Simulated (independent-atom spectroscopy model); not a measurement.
# ZrFe₄Si₂: electron backscattering and penetration

Material: ZrFe₄Si₂, density 6.594 g/cm³ (from a DFT-relaxed cell). Monte Carlo simulation with 6000 electron tracks, free-atom Dirac elastic cross sections and the Joy-Luo stopping power; no straggling, secondaries or channelling.

Beam tilt 60° from the normal.

| beam (keV) | backscatter coefficient | mean exit energy / beam energy | depth holding 99 % of tracks (nm) | median deposition depth (nm) | radius holding 90 % of exits (nm) |
| --- | --- | --- | --- | --- | --- |
| 7 | 0.49 | 0.76 | 210 | 56 | 140 |
| 20 | 0.49 | 0.78 | 1200 | 330 | 750 |
| 30 | 0.50 | 0.78 | 2500 | 650 | 1500 |

Run: 1.6 s of CPU time on 1 thread of Intel(R) Xeon(R) Processor @ 2.60GHz (shared host), peak memory 0.87 GiB.
